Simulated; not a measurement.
**Question.** As$_{2}$Pt in space group Pa-3 (No. 205; As on 8c, Pt on 4a) is relaxed with the unnamed program at the r²SCAN level (PAW). What lattice parameters of the conventional cell result?

**Answer.** a = 6.007 Å.

**Question.** Give the free coordinates with the occupied sites.

**Answer.** In one choice of origin and axes:

```json
[
 {"atom": "As", "site": "8c", "symmetry": ".3.", "x": "0.3840", "y": "0.3840", "z": "0.3840"},
 {"atom": "Pt", "site": "4a", "symmetry": ".-3.", "x": "0.0000", "y": "0.0000", "z": "0.0000"}
]
```

**Question.** Is it a metal or does it have a gap at this level?

**Answer.** A gap of 0.36 eV, indirect.

The r²SCAN relaxation kept the symmetry of its start. The run is not spin-polarised. Scalar-relativistic: spin–orbit coupling is off unless named, which matters more the heavier the elements.

Potentials: the earlier of the program's two PAW sets.
